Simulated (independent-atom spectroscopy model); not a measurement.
Simulated: angle-resolved photoelectron peak ratio of a uniform film on a substrate, with effective attenuation lengths from TPP-2M inelastic mean free paths (nominal band gaps) corrected for elastic scattering by the single-scattering albedo, Dirac-Hartree-Slater cross sections, magic-angle geometry in the dipole approximation. Angles are from the surface normal. Film Ta (14.82 g/cm³) on SiC (3.21 g/cm³), photon energy 1253.6 eV, peaks Ta 4d5/2 (film) and C 1s (substrate).

Attenuation lengths: 1.35 nm for the film peak in the film, 1.29 nm for the substrate peak in the film and 1.93 nm in the substrate.

Question: The model is R = R∞·[1 − exp(−d/(L_f cos θ))]/exp(−d/(L_s cos θ)), with L_f and L_s the lengths of the film and substrate peaks in the film, and R∞ = 5.555 the ratio of the two bulk signals. How thick is the film?

| emission angle (°) | film/substrate ratio |
| --- | --- |
| 0 | 3.88 |
| 10 | 3.96 |
| 20 | 4.21 |
| 30 | 4.70 |
| 40 | 5.56 |
| 45 | 6.24 |
| 50 | 7.18 |
| 55 | 8.54 |

Answer: d = 0.70 nm. At normal emission 1 − exp(−d/L_f) = 0.406 and exp(−d/L_s) = 0.581, which gives R ≈ 3.88.
